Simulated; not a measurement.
### Question
CsSnBr₃ (cubic perovskite, space group No. 221) is relaxed with PBE in a plane-wave PAW code. What lattice parameters of the conventional cell result?

### Answer
a = 5.887 Å.

### Question
Is it a metal or does it have a gap at this level?

### Answer
A gap of 0.63 eV, direct.

Space group Pm-3m (cubic perovskite). The cell was relaxed with PBE under the symmetry of its start; of distortions, only those at the zone centre were tested. Spin–orbit coupling is left out wherever it is not named.

Potentials: the later of the program's two PAW sets.
